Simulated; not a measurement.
Ga₂AsP in space group R3m (No. 160; Ga on 3a, Ga on 3a, P on 3a, As on 3a) at seven volumes, DFT-r²SCAN with PAW potentials, shape and atoms relaxed at each. One row is withheld.

| V (Å³/atom) | P (GPa) | gap on the k-mesh (eV) |
|---|---|---|
| 19.532 | ? | ? |
| 20.176 | 5.66 | 1.60 |
| 20.820 | 2.60 | 1.61 |
| 21.464 | 0.01 | 1.46 |
| 22.107 | -2.19 | 1.27 |
| 22.751 | -4.06 | 1.05 |
| 23.395 | -5.63 | 0.84 |

Task: Fit the shown pressures and predict the withheld one.

Result: P = (3/2)B₀(x^(7/2) − x^(5/2))[1 + (3/4)(B′ − 4)(x − 1)] with x = (V₀/V)^(2/3). Least squares on the six rows gives V₀ = 21.466 Å³/atom, B₀ = 79.4 GPa, B′ = 4.51. At V = 19.532, x = 1.0650 and P = 9.28 GPa. The run itself gave 9.27 GPa.

Task: Do the same for the gap.

Result: A parabola in y = ln(V/V₀) gives E_g = 1.45 + (-4.7)y + (-31)y² eV; at y = -0.0944 that is 1.62 eV. The run gave 1.52 eV, so one smooth curve does not hold; the edges may move to other bands or points.

The workflow started from a Materials Project entry (that database holds measured and hypothetical structures alike); the Crystallography Open Database copy checked does not list it. With P and As taken as one species the cell has the higher symmetry F-43m, so it may be an ordered model of a mixed-site phase. Its standing as an ambient phase is unchecked. Symmetry was held in the r²SCAN relaxation; its stability against distortions is not shown here. Scalar-relativistic: spin–orbit coupling is off unless named, which matters more the heavier the elements.

Potentials: the later of the program's two PAW sets.
